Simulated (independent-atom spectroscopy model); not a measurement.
# Photoelectron survey of Li₃In₂

Material: Li₃In₂, density 4.336 g/cm³ (from a cell in the Crystallography Open Database). Simulated survey. Each area is atoms × Dirac-Hartree-Slater cross section × dipole angular factor (unpolarised light) × TPP-2M mean free path, with flat transmission and tabulated elemental binding energies, so there are no chemical shifts. The TPP-2M gap parameter is set to 0, which shortens the paths if the solid is an insulator. At this photon energy non-dipole terms are ignored and TPP-2M is extrapolated. Listed are full shells bound by more than 14 eV, with kinetic energy above 150 eV and area above 1 % of the strongest (a doublet is listed only if both partners pass the cuts on binding and kinetic energy, and then whole if its stronger partner passes 1 %); Auger lines and the 2s levels of N, O and F are left out, and shallow levels are bands in real solids.

Conditions: photon energy 2984.3 eV, 60° between source and analyser.

| binding energy (eV) | assignment | relative intensity |
| --- | --- | --- |
| 16.9 | In 4d5/2 | 9.2 |
| 17.7 | In 4d3/2 | 6.6 |
| 73.5 | In 4p | 31.5 |
| 122.9 | In 4s | 11.3 |
| 443.9 | In 3d5/2 | 71.4 |
| 451.4 | In 3d3/2 | 50.2 |
| 665.3 | In 3p3/2 | 100.0 |
| 703.2 | In 3p1/2 | 52.0 |
| 827.2 | In 3s | 43.3 |

No peak is listed for Li: its lines are not excited, lie outside the range or fall under the cut.
